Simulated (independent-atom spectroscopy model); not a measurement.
**Electron backscattering and penetration of Er₂Co₃Si₅**

Material: Er₂Co₃Si₅, density 7.523 g/cm³ (from a DFT-relaxed cell). Simulated by single-scattering Monte Carlo in a thick homogeneous target (6000 tracks per energy, so values carry statistical noise): Dirac partial-wave elastic cross sections of free atoms and continuous slowing down by the Joy-Luo formula, without straggling or secondary electrons. Tracks are followed down to 3 % of the beam energy or 100 eV, whichever is larger.

Input settings:

```yaml
task: "sem"
elements: ["Er", "Co", "Si"]
counts: [2, 3, 5]
density: 7.523   # g/cm^3
beam_energy: [5, 7, 15]   # keV
tilt: 0   # deg
```

Beam tilt 0° from the normal.

```
beam (keV)  backscatter coefficient  mean exit energy / beam energy  depth holding 99 % of tracks (nm)  median deposition depth (nm)  radius holding 90 % of exits (nm)
         5                     0.33                            0.72                                140                            43                                 69
         7                     0.34                            0.71                                230                            71                                120
        15                     0.35                            0.71                                780                           240                                420
```

Run: 0.95 s of CPU time on 1 thread of Intel(R) Xeon(R) Processor @ 2.60GHz (shared host), peak memory 0.87 GiB.
